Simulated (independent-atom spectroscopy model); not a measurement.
# Microprobe k-ratios of Sr₃Cr₂O₈

Material: Sr₃Cr₂O₈, density 4.55 g/cm³ (from a cell in the Crystallography Open Database). Simulated microprobe data: single-scattering Monte Carlo (8000 tracks, Dirac elastic cross sections, Joy-Luo stopping), k-ratios against notional pure-element standards, absorption on the way out, no fluorescence or Coster-Kronig feeding. H to Be give no line. Absorption of lines under 1 keV comes from tables that are poor there, so their k-ratios are uncertain by tens of per cent; lines near an edge of the matrix are ill-defined too.

Beam 10 keV at normal incidence, take-off angle 40°.

```
 line  mass share (%)  k-ratio  k / mass fraction  escaping fraction  mean depth (nm)
Sr Lα            53.1    0.459               0.86               0.87              190
Cr Kα            21.0    0.204               0.97               0.98              120
 O Kα            25.9    0.151               0.58               0.39              210
```

Run: 0.32 s of CPU time on 1 thread of Intel(R) Xeon(R) Processor @ 2.60GHz (shared host), peak memory 0.87 GiB. The time includes the standards where they had not yet been cached.
